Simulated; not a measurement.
Relaxed candidate structures of Te$_{2}$Pt:

A. P-3m1 (No. 164), hP3; a = b = 4.0523 Å, c = 5.0964 Å, α = β = 90.00°, γ = 120.00°; Te 2d (0.333, 0.667, 0.267); Pt 1a (0.000, 0.000, 0.000)

B. P6₃/mmc (No. 194), hP6; a = b = 3.998 Å, c = 12.679 Å, α = β = 90.00°, γ = 120.00°; Te 4f (0.333, 0.667, 0.110); Pt 2a (0.000, 0.000, 0.000)

C. R-3m, hexagonal axes (No. 166), hR3; a = b = 3.960 Å, c = 17.172 Å, α = β = 90.00°, γ = 120.00°; Te 6c (0.000, 0.000, 0.249); Pt 3b (0.000, 0.000, 0.500)

D. P6₃mc (No. 186), hP6; a = b = 4.0068 Å, c = 10.9052 Å, α = β = 90.00°, γ = 120.00°; Te 2a (0.000, 0.000, 0.494); Pt 2b (0.667, 0.333, 0.366); Te 2b (0.333, 0.667, 0.239)

E. P-3m1 (No. 164), hP6; a = b = 3.9864 Å, c = 11.9435 Å, α = β = 90.00°, γ = 120.00°; Te 2c (0.000, 0.000, 0.145); Pt 2d (0.667, 0.333, 0.261); Te 2d (0.333, 0.667, 0.380)

Q: Rank these by energy per atom (lowest first), as PBE-D3(BJ) (plane waves to 420 eV, PAW, scalar-relativistic) gives it.

A: A (reference, the lowest among the structures calculated here), D (+0.04 eV/atom), C (+0.07 eV/atom), E (+0.10 eV/atom), B (+0.14 eV/atom)

Each run could gain symmetry but not lose that of its start, so entries can be saddle points. From databases, or of a type measured for this composition: P-3m1, hP3; the others are generated cells (placed on structure types, drawn at random, substituted or restacked) that were not matched to a known phase here. Energies are at zero temperature and pressure, without zero-point motion. The runs use different k-meshes, so differences are rounded accordingly. No spin polarisation in the result.
